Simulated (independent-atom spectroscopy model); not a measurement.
# Neutron scattering length density of La₂In₈Rh

Material: La₂In₈Rh, density 7.919 g/cm³ (from a cell in the Crystallography Open Database). Computed from tabulated neutron scattering lengths and cross sections; absorption goes as the wavelength, and magnetic scattering is left out. The compound holds a resonant absorber, so the scattering length and the 1/v rule are uncertain.

Wavelength 1.54 Å.

```
Scattering length density                                : 2.02 × 10⁻⁶ Å⁻²
Absorption coefficient                                   : 5.39 cm⁻¹
Incoherent coefficient                                   : 0.0253 cm⁻¹
N × coherent cross section (no crystal structure)        : 0.140 cm⁻¹
1/e length, absorption and incoherent                    : 1.85 mm
X-ray scattering length density at Cu Kα (rₑNΣf₁, Henke) : 56.8 × 10⁻⁶ Å⁻²
```
